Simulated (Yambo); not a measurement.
```
CdCl2
1.0
    3.70117     0.00000     0.00000
   -1.85059     3.20531     0.00000
    0.00000     0.00000    15.90000
Cl Cd
2 1
Direct
  0.66667   0.33333   0.09384
  0.33333   0.66667   0.90616
  0.00000   0.00000   0.00000
```

Response from Yambo on norm-conserving PBEsol (Quantum ESPRESSO, 102 Ry, without SOC) bands: 18×18×1 mesh, 53 bands, 2 Ry local-field block, 0.2 eV broadening.

Problem. Give the static in-plane polarisability without and with local fields.

Solution. 
| field along | α(0), independent particles (Å) | α(0), RPA with local fields (Å) | screening length 2πα (Å) |
|---|---|---|---|
| x | 1.44 | 1.22 | 7.6 |
Electronic (clamped-ion) response only. PBEsol gaps are usually too small, which raises these values. Convergence of the RPA response with its 18×18×1 mesh was not tested.

Geometry strained from the cell relaxed with PBEsol, atoms relaxed again.

This is a model layer cut from the bulk structure; whether it is stable on its own was not checked.
